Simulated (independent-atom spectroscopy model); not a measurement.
**X-ray fluorescence of CsFeCuF₆**

Material: CsFeCuF₆, density 4.156 g/cm³ (from a DFT-relaxed cell). Calculated with the Sherman equation for a thick sample under monochromatic light: primary fluorescence only, ideal detector. Only a fixed set of main lines is modelled (Kα, Kβ; from Sc Lℓ, Lη, Lα, Lβ1-4,6,15, Lγ1-3; from Gd Mα and Mβ, which are rough), and Siegbahn partners within 80 eV are merged at their weighted mean. Lines under 1 keV or 0.3 % are left out.

Conditions: 8.048 keV photons, incidence 45°, take-off 45° from the surface.

```
energy (keV)  assignment  relative intensity  depth (μm)
       3.795       Cs Lℓ                 1.0         3.4
       4.142       Cs Lη                0.48         3.9
       4.285    Cs Lα1,2                33.3         4.1
       4.620      Cs Lβ1                20.3         4.6
       4.690    Cs Lβ3,4                 7.1         4.7
       4.781      Cs Lβ6                0.33         4.8
       4.935   Cs Lβ2,15                 6.2         5.0
       5.281      Cs Lγ1                 2.6         3.8
       5.549    Cs Lγ2,3                 1.2         3.5
       6.400    Fe Kα1,2               100.0         4.1
       7.058    Fe Kβ1,3                15.5         4.7
```

The depth is the 1/e sampling depth of each line in this geometry.

No peak is listed for Cu, F: its lines are not excited, lie outside the range or fall under the cut.
